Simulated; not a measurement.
SiS₂:
```
SiS2
1.0
   -2.87393     4.32516     2.75365
    2.87393    -4.32516     2.75365
    2.87393     4.32516    -2.75365
S Si
4 2
Cartesian
  1.68211   3.22243   2.75365
  1.19182  -1.10274   2.75365
  1.68211   5.42790   0.00000
  1.19182   1.10274   0.00000
  0.00000   0.00000   4.13047
  0.00000   0.00000   1.37682
```

Relaxed with LDA. Special points in fractions of this cell's reciprocal vectors: Γ (0.000, 0.000, 0.000); X (0.500, -0.500, 0.500); F0 (0.360, -0.360, 0.640); Σ0 (-0.360, 0.360, 0.360); Λ0 (0.351, 0.351, -0.351); G0 (0.649, -0.351, 0.351); R (0.000, 0.500, 0.000); W (0.250, 0.250, 0.250); S (0.500, 0.000, 0.000); T (0.000, 0.000, 0.500).

**Question.** List the band energies nearest the valence-band maximum at these points for LDA (plane waves, PAW).

**Answer.** In eV from the valence-band maximum; about four levels below and three above (degenerate sets whole), none deeper than 8.9 eV; points with the same levels are listed once.

```csv
k,below,above
Γ,-1.52 -0.78 -0.70 -0.47,3.09 3.82 3.83
X,-2.20 -1.96 -1.75 -0.12,2.46 3.69 3.74
F0,-2.07 -2.05 -1.08 -0.02,2.95 3.69 4.28
Λ0,-1.73 -1.14 -1.11 -0.57,2.72 3.38 3.98
R,-1.02 -1.02 -0.66 -0.66,3.13 3.13 4.39 4.39
W,-0.90 -0.90 -0.89 -0.89,3.39 3.39 4.17 4.17
S,-1.35 -1.35 -0.71 -0.71,3.33 3.33 4.87 4.87
T,-1.97 -1.38 -0.88 -0.11,3.74 4.39 4.55
```

Space group Ibam. Symmetry was held in the LDA relaxation. A crystal of weakly bound chains computed without a dispersion correction: the cell and the soft elastic constants depend strongly on that.

Potentials: the later of the program's two PAW sets.
